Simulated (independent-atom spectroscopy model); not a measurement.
# X-ray fluorescence of Y₂InNi₂

Material: Y₂InNi₂, density 6.706 g/cm³ (from a DFT-relaxed cell). Calculated with the Sherman equation for a thick sample under monochromatic light: primary fluorescence only, ideal detector. Only a fixed set of main lines is modelled (Kα, Kβ; from Sc Lℓ, Lη, Lα, Lβ1-4,6,15, Lγ1-3; from Gd Mα and Mβ, which are rough), and Siegbahn partners within 80 eV are merged at their weighted mean. Lines under 1 keV or 0.3 % are left out.

Input settings:

```yaml
task: "xrf"
elements: ["Y", "In", "Ni"]
counts: [2, 1, 2]
density: 6.706   # g/cm^3
photon_energy: 8.048   # keV
incidence_angle: 45   # deg
take_off_angle: 45   # deg
```

Conditions: 8.048 keV photons, incidence 45°, take-off 45° from the surface.

| energy (keV) | assignment | relative intensity | depth (μm) |
| --- | --- | --- | --- |
| 1.686 | Y Lℓ | 0.72 | 0.48 |
| 1.762 | Y Lη | 0.33 | 0.53 |
| 1.922 | Y Lα1,2 | 24.8 | 0.65 |
| 1.996 | Y Lβ1 | 12.9 | 0.71 |
| 2.068 | Y Lβ3,4 | 3.4 | 0.77 |
| 2.347 | Y Lγ2,3 | 0.32 | 0.53 |
| 2.905 | In Lℓ | 2.8 | 0.81 |
| 3.112 | In Lη | 1.2 | 0.94 |
| 3.286 | In Lα1,2 | 100.0 | 1.1 |
| 3.487 | In Lβ1 | 51.6 | 1.2 |
| 3.559 | In Lβ3,4 | 15.3 | 1.3 |
| 3.608 | In Lβ6 | 0.91 | 1.3 |
| 3.714 | In Lβ2,15 | 14.3 | 1.4 |
| 3.922 | In Lγ1 | 5.9 | 1.2 |
| 4.160 | In Lγ2,3 | 2.9 | 1.3 |

The depth is the 1/e sampling depth of each line in this geometry.

Q: How do the shares of the listed intensity compare with the atomic fractions?

A: In: 82.1 % of the intensity, 20.0 % of the atoms; Y: 17.9 % of the intensity, 40.0 % of the atoms. Excitation, fluorescence yield and absorption in the matrix differ from line to line. No peak is listed for Ni (not excited, outside the range or under the cut).
